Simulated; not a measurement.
fluorite-structured PaF2

Computed with an electronic-structure code (plane waves, PAW, 420 eV cutoff): PBE, scalar-relativistic, collinear spin, Γ-centred 10×10×10 mesh, 0.05 eV Gaussian smearing; PAW files: the program's generated set soft_2.

```yaml
crystal:
  lattice:
    - [0.00000, 2.89382, 2.89382]
    - [2.89382, 0.00000, 2.89382]
    - [2.89382, 2.89382, 0.00000]
  atoms:
    - { symbol: Pa, position: [0.00000, 0.00000, 0.00000] }
    - { symbol: F, position: [0.25000, 0.25000, 0.25000] }
    - { symbol: F, position: [0.75000, 0.75000, 0.75000] }
```

The structure was built from a prototype; whether the compound forms in it isn't claimed.

Magnetic state: ferromagnetic, site spin moments Pa 1.04 μB.

Path: Γ–X–U | K–Γ–L–W–X, with Γ = (0.000, 0.000, 0.000), X = (0.500, 0.000, 0.500), U = (0.625, 0.250, 0.625), K = (0.375, 0.375, 0.750), L = (0.500, 0.500, 0.500), W = (0.500, 0.250, 0.750) in reciprocal vectors of the calculation's cell.

Levels between -5 and 3 eV from the Fermi level at the path's named points:
```tsv
point	spin	below E_F (eV)	above E_F (eV)
Γ	up	-1.54	0.31 0.31 0.31 0.55 0.55 0.55 0.77 1.23 1.23
Γ	down	-1.33	1.00 1.00 1.00 1.13 1.28 1.28 1.28 1.60 1.60
X	up	-0.77 -0.39	0.04 0.04 0.49 0.49 0.55 1.06 1.44
X	down	-0.57	0.51 0.66 0.66 1.02 1.26 1.26 1.42 1.84
U and K	up	-0.89 -0.21	0.06 0.06 0.49 0.53 0.81 1.04 1.93 2.45
U and K	down	-0.63	0.69 0.73 0.94 0.96 1.25 1.25 1.40 2.32 2.81
L	up	-0.48 -0.05 -0.05	0.34 0.67 0.67 0.95 1.42 1.42 1.59
L	down	-0.11	0.82 0.82 1.19 1.19 1.31 1.32 1.73 1.73 1.92
W	up	-0.96 -0.10 -0.10	0.18 0.46 0.46 1.03 1.05 2.25 2.53 2.53
W	down	-0.69	0.75 0.75 0.98 0.98 1.08 1.41 1.44 2.61 2.94 2.94
```

Task: By these bands, is it a metal or an insulator, and if it has a gap, where are the band edges on this path?

Result: A metal: bands cross the Fermi level.

Semilocal functionals without a Hubbard U often give a metal, as here, for f-electron compounds that are insulators. For elements this heavy, spin–orbit coupling would shift levels and gaps; it isn't included here. The run wasn't fully tested for a lower electronic state. Site moments are of spin, integrated over atomic spheres.

The run behind this (3 atoms in its input, 2 SCF iterations) took 34 s on 2 threads of Arm Neoverse N1, with a peak memory of 0.45 GiB. Command: `dft run input.yaml --threads 2 --pin off --max-ram 3072MiB --backend cpu --events-out ev --progress --plain --runs-dir out`. The host was shared with other jobs. The program was a development build.
